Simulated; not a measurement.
Input:

Input:
```yaml
crystal:
  lattice:
    - [0.0, 1.7593830665, 1.7593830665]
    - [1.7593830665, 0.0, 1.7593830665]
    - [1.7593830665, 1.7593830665, 0.0]
  atoms:
    - { symbol: Cu, position: [0.0, 0.0, 0.0] }
kpoints:
  mp_grid: { grid: [20, 20, 20] }
basis: { xc_grid: 2 }
hamiltonian:
  xc: lda
  pseudopotentials: { paw: { folder: ./paw }, kind: paw }
scf:
  occupations: { method: gaussian, width: 0.1 }
relax:
  f_tol: 0.002
  max_steps: 60
  cell: { stress_tol: 0.03 }
output: { eigenvalues: true }
```

Output (shortened):

```
Pseudopotential: Cu, paw, valence charge 19
Functional definition: SPW92
Crystal: 1 atoms, lattice volume = 10.892 Å³
Basis set: ecut = 420 eV, 181 PW (Γ), exchange–correlation on 36×36×36 points (8 copies of the dense FFT grid, shifted against one another)
Bands: 14, of which v1, the nominal top of the filled ones, is band 10 counted from 1 (9 counted from 0)
Symmetry: 48 space group operations
Space group: Fm-3m (ITA 225), of the structure as read, at distance tolerance 2.2e-5 Å
k-points: 256 of 8000
SCF iter   1: F=—  HF=-6556.902197 eV  |F-HF|=—  |Δ(HF+E_count)|=         —  Δρ=3.11e-1  dr2=6.07e0  ethr=3.10e-3  ⟨swp⟩=5.1  Hψ=17571  notcnv=0
preconditioner: auto → none
SCF iter   2: F=—  HF=-6555.745803 eV  |F-HF|=—  |Δ(HF+E_count)|=    1.16e0  Δρ=3.17e-2  dr2=7.98e-2  ethr=3.10e-3  ⟨swp⟩=2.5  Hψ=8589  notcnv=0  defer=88
SCF iter   3: F=—  HF=-6555.727240 eV  |F-HF|=—  |Δ(HF+E_count)|=   1.86e-2  Δρ=1.86e-2  dr2=2.49e-2  ethr=4.20e-4  ⟨swp⟩=1.3  Hψ=5417  notcnv=0  defer=88
SCF iter   4: F=—  HF=-6555.723667 eV  |F-HF|=—  |Δ(HF+E_count)|=   3.57e-3  Δρ=1.06e-3  dr2=5.41e-5  ethr=1.31e-4  ⟨swp⟩=1.0  Hψ=3482  notcnv=0  defer=88
SCF iter   5: F=—  HF=-6555.723687 eV  |F-HF|=—  |Δ(HF+E_count)|=   1.93e-5  Δρ=1.09e-4  dr2=2.26e-7  ethr=2.85e-7  ⟨swp⟩=2.0  Hψ=4805  notcnv=0  defer=88
SCF iter   6: F=-6555.723688 eV  HF=-6555.723688 eV  |F-HF|=9.38e-8  |Δ(HF+E_count)|=   9.20e-7  Δρ=3.34e-5  dr2=7.55e-8  ethr=5.26e-10  ⟨swp⟩=6.7  Hψ=15766  notcnv=0
SCF 1 converged in 6 iterations: F = -6555.723688 eV  dr2 = 7.55e-8
relax step   1: F+E_penalty+E_count = -6555.72368755 eV  Δ(F+E_penalty+E_count) = +0.000e0 eV  max|allowed force component| = 0.000e0 eV/Å  Δτ_max = 0.0000 Å  P = -0.126 GPa  Ω = 10.892 Å³  (6 SCF iters, dr2 threshold 1.00e-7 eV, accepted)
Crystal: 1 atoms, lattice volume = 10.889 Å³
iter 1 solved again at ethr=3.03e-9 eV; its pass at ethr=3.10e-3 eV (dr2=5.75e-7 eV) is discarded
SCF iter   1: F=—  HF=-6555.723692 eV  |F-HF|=—  |Δ(HF+E_count)|=         —  Δρ=9.14e-5  dr2=5.62e-7  ethr=3.03e-9  ⟨swp⟩=1.0  Hψ=19742  notcnv=0
preconditioner: auto → none
SCF iter   2: F=—  HF=-6555.723692 eV  |F-HF|=—  |Δ(HF+E_count)|=   1.17e-8  Δρ=9.84e-5  dr2=5.08e-7  ethr=2.96e-9  ⟨swp⟩=2.2  Hψ=5159  notcnv=0
SCF iter   3: F=-6555.723692 eV  HF=-6555.723692 eV  |F-HF|=8.29e-9  |Δ(HF+E_count)|=   1.43e-7  Δρ=1.05e-5  dr2=9.48e-9  ethr=2.10e-10  ⟨swp⟩=2.7  Hψ=12219  notcnv=0
SCF 2 converged in 3 iterations: F = -6555.723692 eV  dr2 = 9.48e-9
relax step   2: F+E_penalty+E_count = -6555.72369188 eV  Δ(F+E_penalty+E_count) = -4.332e-6 eV  max|allowed force component| = 0.000e0 eV/Å  Δτ_max = 0.0000 Å  P = -0.068 GPa  Ω = 10.889 Å³  energy of the carried Pulay correction = +2.187e-6 eV  (3 SCF iters, …
Crystal: 1 atoms, lattice volume = 10.885 Å³
iter 1 solved again at ethr=8.97e-9 eV; its pass at ethr=3.10e-3 eV (dr2=1.70e-6 eV) is discarded
SCF iter   1: F=—  HF=-6555.723696 eV  |F-HF|=—  |Δ(HF+E_count)|=         —  Δρ=1.55e-4  dr2=1.68e-6  ethr=8.97e-9  ⟨swp⟩=1.0  Hψ=19742  notcnv=0
preconditioner: auto → none
SCF iter   2: F=—  HF=-6555.723696 eV  |F-HF|=—  |Δ(HF+E_count)|=   1.08e-7  Δρ=1.87e-4  dr2=1.81e-6  ethr=8.83e-9  ⟨swp⟩=2.1  Hψ=5140  notcnv=0
SCF iter   3: F=—  HF=-6555.723695 eV  |F-HF|=—  |Δ(HF+E_count)|=   4.89e-7  Δρ=1.42e-5  dr2=1.43e-8  ethr=8.83e-9  ⟨swp⟩=2.1  Hψ=4780  notcnv=0
SCF iter   4: F=-6555.723695 eV  HF=-6555.723695 eV  |F-HF|=5.35e-9  |Δ(HF+E_count)|=   1.37e-9  Δρ=1.04e-5  dr2=2.51e-9  ethr=6.13e-11  ⟨swp⟩=3.3  Hψ=9627  notcnv=0
SCF 3 converged in 4 iterations: F = -6555.723695 eV  dr2 = 2.51e-9
relax step   3: F+E_penalty+E_count = -6555.72369529 eV  Δ(F+E_penalty+E_count) = -3.405e-6 eV  max|allowed force component| = 0.000e0 eV/Å  Δτ_max = 0.0000 Å  P = +0.001 GPa  Ω = 10.885 Å³  energy of the carried Pulay correction = +4.754e-6 eV  (4 SCF iters, …
Crystal: 1 atoms, lattice volume = 10.885 Å³
iter 1 solved again at ethr=6.11e-10 eV; its pass at ethr=3.10e-3 eV (dr2=1.16e-7 eV) is discarded
SCF iter   1: F=—  HF=-6555.723692 eV  |F-HF|=—  |Δ(HF+E_count)|=         —  Δρ=1.15e-5  dr2=2.97e-9  ethr=6.11e-10  ⟨swp⟩=3.3  Hψ=29365  notcnv=0
preconditioner: auto → none
SCF iter   2: F=—  HF=-6555.723692 eV  |F-HF|=—  |Δ(HF+E_count)|=   4.44e-9  Δρ=5.14e-6  dr2=5.12e-10  ethr=1.56e-11  ⟨swp⟩=2.0  Hψ=4950  notcnv=0
SCF iter   3: F=—  HF=-6555.723692 eV  |F-HF|=—  |Δ(HF+E_count)|=   5.41e-9  Δρ=1.45e-5  dr2=1.19e-8  ethr=2.69e-12  ⟨swp⟩=2.0  Hψ=6034  notcnv=0
SCF iter   4: F=—  HF=-6555.723692 eV  |F-HF|=—  |Δ(HF+E_count)|=   3.38e-9  Δρ=5.14e-6  dr2=8.90e-10  ethr=2.69e-12  ⟨swp⟩=2.0  Hψ=6035  notcnv=0
SCF iter   5: F=—  HF=-6555.723692 eV  |F-HF|=—  |Δ(HF+E_count)|=  4.77e-10  Δρ=6.38e-7  dr2=1.42e-11  ethr=2.69e-12  ⟨swp⟩=2.0  Hψ=4967  notcnv=0
SCF iter   6: F=-6555.723692 eV  HF=-6555.723692 eV  |F-HF|=9.09e-13  |Δ(HF+E_count)|=  6.37e-12  Δρ=4.61e-8  dr2=8.61e-14  ethr=1.00e-12  ⟨swp⟩=3.0  Hψ=13086  notcnv=0
SCF 4 converged in 6 iterations: F = -6555.723692 eV  dr2 = 8.61e-14
relax step   4: F+E_penalty+E_count = -6555.72369186 eV  Δ(F+E_penalty+E_count) = +3.427e-6 eV  max|allowed force component| = 0.000e0 eV/Å  Δτ_max = 0.0000 Å  P = +0.001 GPa  Ω = 10.885 Å³  stress off target by 1.23e-3 GPa  SCF on the basis re-selected at …
basis re-selected at this cell: Δ(F+E_penalty+E_count) = +3.427e-6 eV, ΔP =  0.000 GPa vs the last step
SCF converged after 6 iterations
Free energy (F): -6555.723692 eV
Harris-Foulkes:  -6555.723692 eV  (|F-HF|=9.09e-13)
Internal energy: -6555.722400 eV  (E = F + TS)
E sigma→0 (E₀):  -6555.723046 eV
Entropy (-TS):   -0.001292 eV (-1.292 meV/atom)
Fermi energy:    17.673493 eV
--- Per-component energies (eV) ---
  E_band       = -342.479985
  E_kinetic    = 264.297528
  E_local      = -4354.352628  (includes V_loc(G=0)·N_el)
  E_nonlocal   = 892.462462
  E_hartree    = 1843.519646
  E_xc         = -69.666924
  E_vxc        = -90.317574  (∫ρ·V_xc dr)
  E_paw        = -1745.054448  (= ΣΔE_a)
  E_vpaw       = -741.610138  (= ΣTr[D̂ρ^β])
  E_aug_tail   = 0.001048  (compensation charges beyond the density's cutoff)
  E_ewald      = -3387.378745
  E_core_change = 0.449661  (= ΣΔE_core)
  E_smearing   = -0.001292  (= −TS)
  E_closure    = 0.000000  (closes the sum)
  Σ components = -6555.723692   (vs F -6555.723692, Δ=0.00e0)
  [band-id]    e_kinetic+e_local+e_nonlocal+2·e_hartree+e_vxc+e_vpaw+e_augmentation_tail = -342.480010   (vs E_band -342.479985, Δ=-2.53e-5)
--- Forces (eV/Å), atoms counted from 1 ---
  atom   1  Cu     0.00000000     0.00000000     0.00000000
  max |Σ_I F_I| component: 0.0 eV/Å
--- Stress (GPa, compression-positive) ---
        0.001226       0.000000       0.000000
        0.000000       0.001226       0.000000
        0.000000       0.000000       0.001226
  P = ⅓ Tr σ = 0.0012 GPa (0.012 kbar)
--- Band table (eV; the first three rows and the last of 256) ---
  k-point 0: bands = ["-94.2592", "-51.9896", "-51.9896", "-51.9896", "7.6465", "14.3874", "14.3874", "14.3874", "15.3495", "15.3495", "41.0762", "44.0465", "44.0465", "44.0465"]
  k-point 1: bands = ["-94.2588", "-51.9933", "-51.9901", "-51.9901", "7.7431", "14.3648", "14.4075", "14.4075", "15.3413", "15.3413", "40.6251", "42.7394", "43.7398", "43.7398"]
  k-point 2: bands = ["-94.2573", "-52.0040", "-51.9917", "-51.9917", "8.0302", "14.3021", "14.4614", "14.4614", "15.3228", "15.3228", "38.6579", "41.9572", "43.1386", "43.1386"]
  k-point 255: bands = ["-94.2304", "-52.0901", "-52.0901", "-52.0479", "13.1124", "13.7994", "13.7994", "15.2967", "16.1632", "24.1805", "24.1805", "26.4602", "27.1081", "47.1070"]
--- Relaxed structure (3 steps of the walk, 3 accepted, 1 SCFs on fresh bases) ---
  F+E_penalty+E_count = -6555.72369186 eV   max|allowed force component| = 0.000e0 eV/Å   (the final SCF, on the basis selected at the relaxed cell)
  cell:  # Å, volume = 10.8847 Å³
    - [0.0, 1.7589825364823175, 1.7589825364823175]
    - [1.7589825364823175, 0.0, 1.7589825364823175]
    - [1.7589825364823175, 1.7589825364823175, 0.0]
  atoms:
    - { symbol: Cu, position: [0.0, 0.0, 0.0] }
```

Cost: roughly 16 core-seconds on shared cores.

Symmetry was held in the LDA relaxation. The run is not spin-polarised.

Potentials: the earlier of the program's two PAW sets. The files were generated under PBE; for other functionals the program regenerates the frozen cores, and for LDA and PBEsol the local potential too.

The program is a plane-wave DFT code.
